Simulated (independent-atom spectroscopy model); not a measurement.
# X-ray reflectivity of TiN / GaAs

Calculated: specular X-ray reflectivity by Parratt recursion with Névot-Croce roughness and Henke factors; no beam divergence or background; θ is the grazing angle of incidence, not 2θ. Photon energy 8047.8 eV; layers from the top.

```csv
layer,density (g/cm³),thickness (nm),roughness of its top (nm)
TiN,4.73,16.4,0.79
GaAs,5.32,substrate,0.5
```

(θ (°), log₁₀ R): (0.100, -0.02), (0.150, -0.03), (0.200, -0.05), (0.250, -0.08), (0.300, -0.21), (0.350, -0.93), (0.400, -1.35), (0.450, -1.73), (0.500, -1.99), (0.550, -2.17), (0.600, -2.38), (0.650, -2.62), (0.700, -2.83), (0.750, -2.96), (0.800, -3.09), (0.850, -3.26), (0.900, -3.46), (0.950, -3.63), (1.000, -3.74), (1.050, -3.84), (1.100, -3.99), (1.150, -4.18), (1.200, -4.36), (1.250, -4.47), (1.300, -4.54), (1.350, -4.67), (1.400, -4.87), (1.450, -5.08), (1.500, -5.19), (1.550, -5.25), (1.600, -5.36), (1.650, -5.56), (1.700, -5.80), (1.750, -5.96), (1.800, -5.99), (1.850, -6.06), (1.900, -6.24), (1.950, -6.54), (2.000, -6.77), (2.050, -6.79)

The reflectivity stays below one half from 0.35° on. Away from its ends the grid shows no minima deeper than 0.02 in log₁₀ R, and log₁₀ R is -6.8 at 2.05°.
